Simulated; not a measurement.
ZnO:
```
ZnO
1.0
    0.00000     2.13251     2.13251
    2.13251     0.00000     2.13251
    2.13251     2.13251     0.00000
Zn O
1 1
Direct
  0.50000   0.50000   0.50000
  0.00000   0.00000   0.00000
```

x, y and z are the axes in which the lattice vectors are written.

Give the high-frequency dielectric tensor and the Born effective charge tensors of the independent atoms from DFPT, the unnamed program at the PBEsol level (PAW).


ε∞:
```
5.43  0.00  0.00
0.00  5.43  0.00
0.00  0.00  5.43
```
Z* of atom 1 (Zn), rows: field, columns: displacement, in e:
```
2.41  0.00  0.00
0.00  2.41  0.00
0.00  0.00  2.41
```
Z* of atom 2 (O), rows: field, columns: displacement, in e:
```
-2.41   0.00   0.00
 0.00  -2.41   0.00
 0.00   0.00  -2.41
```

Space group Fm-3m (rock salt). This is a known high-pressure phase of the composition, computed here at zero pressure and temperature. Symmetry was held in the PBEsol relaxation; its stability against distortions is not shown here.

Potentials: the earlier of the program's two PAW sets. The files were generated under PBE; for other functionals the program regenerates the frozen cores, and for LDA and PBEsol the local potential too.
